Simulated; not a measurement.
Ga3Mo:
```cif
data_Ga3Mo
_chemical_formula_sum 'Ga3 Mo1'
_space_group_name_H-M_alt 'Pm-3m'
_space_group_IT_number 221
_space_group_name_Hall '-P 4 2 3'
_cell_length_a 3.91030
_cell_length_b 3.91030
_cell_length_c 3.91030
_cell_angle_alpha 90.000
_cell_angle_beta 90.000
_cell_angle_gamma 90.000
loop_
_atom_site_label
_atom_site_type_symbol
_atom_site_symmetry_multiplicity
_atom_site_Wyckoff_symbol
_atom_site_fract_x
_atom_site_fract_y
_atom_site_fract_z
_atom_site_occupancy
Ga1 Ga 3 c 0.00000 0.50000 0.50000 1
Mo1 Mo 1 a 0.00000 0.00000 0.00000 1
```

Relaxed with PBEsol.

Task: Decompose the optical modes at the zone centre into irreducible representations, and say which are infrared and Raman allowed.

Result: Point group m-3m: Γ_opt = 2T1u + T2u. Infrared: T1u. Raman: none.

Task: Assign frequencies (DFPT, the unnamed program at the PBEsol level (PAW)).

Result: T1u 100, T2u 145, T1u 215 cm⁻¹.

The cell is a constructed one: a structure type filled with these elements; neither database checked (COD, Materials Project) lists it. Whether it is the stable phase at ambient conditions was not checked. Symmetry was held in the PBEsol relaxation. At this level the phase is mechanically unstable. The run is not spin-polarised. As this level gives no gap, phonon frequencies hold no LO–TO term and depend on the k-mesh and smearing (Fermi–Dirac, 0.1 eV here).

Potentials: the earlier of the program's two PAW sets. The files were generated under PBE; for other functionals the program regenerates the frozen cores, and for LDA and PBEsol the local potential too.
